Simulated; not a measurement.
The elements of this relaxed trial crystal are hidden behind letters.

```
lattice vectors (Å)
  -1.3995    1.8682    4.4019
   1.3995   -1.8682    4.4019
   1.3995    1.8682   -4.4019
fractional positions
X 0.6555 0.1555 0.5000
X 0.3445 0.8445 0.5000
Z 0.5000 0.5000 0.0000
Z 0.1964 0.1964 0.0000
Z 0.8036 0.8036 0.0000
```

Level of theory: DFT PBE, scalar-relativistic, plane waves, PAW. Cutoff 420 eV, Γ-centred 10×10×10 mesh (5-atom cell), Gaussian smearing of 0.02 eV, no spin polarisation.

| Item | Value |
| --- | --- |
| Space group | Immm (No. 71) |
| Conventional cell | a = 2.799 Å, b = 3.736 Å, c = 8.804 Å |
| Volume per atom | 9.21 Å³ |
| Density | 3.68 g/cm³ |
| Energy over the elements | −2.909 eV/atom |
| Gap on the 10×10×10 mesh of the 5-atom cell | 5.20 eV |

Energies are uncorrected and count from the elements' standard states at the same level.

**Question.** X is a p-block element of period 3 and Z is a p-block element of period 2. Which elements are they?

**Answer.** X = Al, Z = O, so the formula is Al2O3. Density times volume gives a mean mass of 3.68 × 9.21/1.6605 = 20.4 u per atom, and this set has 20.4 u. Among the elements that the hints allow, noble gases aside, only these give it. Al has 6 O at 1.90–1.96 Å; O on a site of symmetry mmm is surrounded by 4 Al at 1.96 Å; O on a site of symmetry mm2 has 4 Al at 1.90–1.91 Å.

Kohn–Sham gaps at this level usually fall short of measured ones. A later test with randomly moved atoms came back to the same energy, though modes that don't fit the test's cell weren't probed.

Wall time of the runs with 5 atoms in the input, where recorded: PBE single point, 5.9 s; PBE cell relaxation (2 runs), 24 to 51 s each. They ran on one thread of AMD EPYC 7B13 (Zen 3). Launch command: `dft run input.yaml --threads 1 --pin off --max-ram 2560MiB --backend cpu --events-out ev --progress --plain --runs-dir out`. The times give a sense of scale, and aren't a controlled comparison. The hosts were shared with other jobs. The program was a development build.
